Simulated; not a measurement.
Starting cell, NbC (rock salt):

```
CELL_PARAMETERS angstrom
      0.00000     4.48187     4.48187
      2.24093     0.00000     2.24093
      2.24093     2.24093     0.00000
ATOMIC_POSITIONS crystal
  C  0.00000 0.00000 0.00000
  C  0.50000 0.00000 0.00000
  Nb 0.25000 0.50000 0.50000
  Nb 0.75000 0.50000 0.50000
```

The atoms are displaced by Q × the pattern below (from a DFPT mode at L = (0.5, 0.0, 0.0), largest move 1; Q in Å), at fixed cell. (q is in reciprocal vectors of the primitive cell; the cell shown is doubled to hold the pattern.)

```json
[
 {"atom": "Nb3", "x": "0.577", "y": "-0.577", "z": "-0.577"},
 {"atom": "Nb4", "x": "-0.577", "y": "0.577", "z": "0.577"}
]
```

Atoms not listed stay in place.

Computed with r2SCAN (plane waves to 500 eV, PAW, scalar-relativistic). k mesh 9×18×18 (Γ-centred), Fermi-Dirac smearing 0.05 eV. Energies are smeared free energies. With partly filled bands, energies and forces of such displacements shift with the k mesh and the smearing. NbC is run without spin polarisation. NbC was relaxed with its symmetry unable to fall. ΔE is measured from the undisplaced structure. The last digit holds for this mesh only.

```tsv
Q (Å)	ΔE (meV/cell)
-0.2800	2019.8
-0.2333	1300.5
-0.1867	withheld
-0.1400	354.3
-0.0933	120.2
-0.0467	17.2
0.0000	0.0
0.0467	17.2
0.0933	120.2
0.1400	354.3
0.1867	withheld
0.2333	1300.5
0.2800	2019.8
```

Question: Fit an even polynomial form (powers 2, 4, 6) to the given rows and predict ΔE at Q = -0.1867.

Answer: Least squares on the 11 given rows: ΔE = (12230)·Q² + (311300)·Q⁴ + (-1770000)·Q⁶, in meV/cell with Q in Å; root-mean-square residual 6.99 meV/cell. At -0.1867 the fit gives 729.6 meV/cell; the calculation gives 743.4 meV/cell, so the interpolation is off by -13.8 (-1.9 %). The quadratic term alone would give 426.3 meV/cell.

(A displaced cell: forces are minus the slopes of the energy, force constants its curvatures, and phonons follow from these.)
